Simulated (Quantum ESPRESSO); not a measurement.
```xyz
18
Lattice="-2.0713 4.5251 3.7416 2.0713 -4.5251 3.7416 2.0713 4.5251 -3.7416" Properties=species:S:1:pos:R:3 pbc="T T T"
Be     2.0713     0.0000     1.8708
Be     0.0000     4.5251     1.8708
Be     2.5664     1.5241     0.0000
Be    -0.4950     3.0009     3.7416
Be     0.4950     3.0009     0.0000
Be     1.5763     1.5241     3.7416
H      0.9386     3.7279     1.1457
H      1.1327     0.7971     2.5959
H      1.1327     0.7971     4.8872
H      0.9386     3.7279    -1.1457
H      0.9386     5.3222     2.5959
H      1.1327    -0.7971     1.1457
H     -0.9386     3.7279     2.5959
H      3.0100     0.7971     1.1457
H      0.9283     6.2437     0.0000
H      1.1430    -1.7186     3.7416
H      0.9283     2.8065     3.7416
H      1.1430     1.7186     0.0000
```
The cell was made here from a computed Materials Project entry: strained by -2 % along the third axis of the standard frame and by +1 % across it, atoms relaxed (PBE without dispersion, pw.x of a modified build of Quantum ESPRESSO, symmetry kept). The parent is BeH2 in Ibam; whether this form has been observed was not checked. Stability against distortions was not tested.

A lattice sum over point charges, one formal value an element (Be +2, H -1), with no Sternheimer factor, costs far less than a self-consistent run. Taken along the main axis of each site's self-consistent tensor, it gives:

| site | V along that axis, point charges (a.u.) |
|---|---|
| H1 (atoms 7, 8, 9, 10, 11, 12, …) | 0.214 |
| H2 (atoms 15, 16, 17, 18) | 0.257 |

How do the values of the PAW reconstruction of the field gradient on a scalar-relativistic PBE ground state (Quantum ESPRESSO, JTH datasets) compare?


| site | Vzz, PAW (a.u.) | PAW over point charges |
|---|---|---|
| H1 | 0.131 | 0.6 |
| H2 | 0.139 | 0.5 |
  Cores are frozen. Against all-electron runs on small test molecules, this scheme's |Vzz| missed by −3 to +1 % on H.
